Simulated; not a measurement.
CaTiO3:
```xyz
5
Lattice="3.8822 0.0000 0.0000 0.0000 3.8822 0.0000 0.0000 0.0000 3.8822" Properties=species:S:1:pos:R:3 pbc="T T T"
Ca     0.0000     0.0000     0.0000
Ti     1.9411     1.9411     1.9411
O      0.0000     1.9411     1.9411
O      1.9411     1.9411     0.0000
O      1.9411     0.0000     1.9411
```

Relaxed with PBE. Special points in fractions of this cell's reciprocal vectors: Γ (0.000, 0.000, 0.000); X (0.000, 0.500, 0.000); M (0.500, 0.500, 0.000); R (0.500, 0.500, 0.500).

List the band energies nearest the valence-band maximum at these points for DFT-PBE with PAW potentials.

In eV from the valence-band maximum; about four levels below and three above (degenerate sets whole), none deeper than 8.9 eV; points with the same levels are listed once.

```csv
k,below,above
Γ,-1.17 -1.17 -1.17 -0.46 -0.46 -0.46,1.89 1.89 1.89
X,-2.56 -2.56 -1.94 -0.74 -0.74,2.07 3.85 3.85
M,-1.93 -1.93 -1.73 -0.09,3.86 3.86 4.25
R,-4.27 -4.27 0.00 0.00 0.00,4.50 4.50 4.50
```

Space group Pm-3m (cubic perovskite). A made-up cell: these elements were put on the sites of a structure type; the Crystallography Open Database files this formula in space group No. 221, but the cells were not matched. Whether it is the stable phase at ambient conditions was not checked. Symmetry was held in the PBE relaxation. At this level the phase is dynamically unstable (imaginary phonons). No spin polarisation was allowed.

Potentials: the later of the program's two PAW sets.
